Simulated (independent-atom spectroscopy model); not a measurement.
X-ray reflectivity of Fe / SrTiO₃

Simulated: specular X-ray reflectivity by Parratt recursion with Névot-Croce roughness and Henke factors; no beam divergence or background; θ is the grazing angle of incidence, not 2θ. Photon energy 8047.8 eV; layers from the top.

```tsv
layer	density (g/cm³)	thickness (nm)	roughness of its top (nm)
Fe	7.09	2.7	0.31
SrTiO₃	5.12	substrate	0.61
```

| θ (°) | log₁₀ R |
| --- | --- |
| 0.1 | -0.03 |
| 0.15 | -0.05 |
| 0.2 | -0.07 |
| 0.25 | -0.10 |
| 0.3 | -0.19 |
| 0.35 | -0.79 |
| 0.4 | -1.14 |
| 0.45 | -1.37 |
| 0.5 | -1.56 |
| 0.55 | -1.72 |
| 0.6 | -1.86 |
| 0.65 | -1.99 |
| 0.7 | -2.12 |
| 0.75 | -2.24 |
| 0.8 | -2.35 |
| 0.85 | -2.46 |
| 0.9 | -2.58 |
| 0.95 | -2.69 |
| 1 | -2.80 |
| 1.05 | -2.91 |
| 1.1 | -3.03 |
| 1.15 | -3.14 |
| 1.2 | -3.25 |
| 1.25 | -3.36 |
| 1.3 | -3.47 |
| 1.35 | -3.58 |
| 1.4 | -3.69 |
| 1.45 | -3.79 |
| 1.5 | -3.89 |
| 1.55 | -3.98 |
| 1.6 | -4.06 |
| 1.65 | -4.14 |
| 1.7 | -4.21 |
| 1.75 | -4.27 |
| 1.8 | -4.32 |
| 1.85 | -4.37 |
| 1.9 | -4.42 |
| 1.95 | -4.47 |
| 2 | -4.51 |
| 2.05 | -4.55 |

The reflectivity stays below one half from 0.35° on. Away from its ends the grid shows no minima deeper than 0.02 in log₁₀ R, and log₁₀ R is -4.6 at 2.05°.
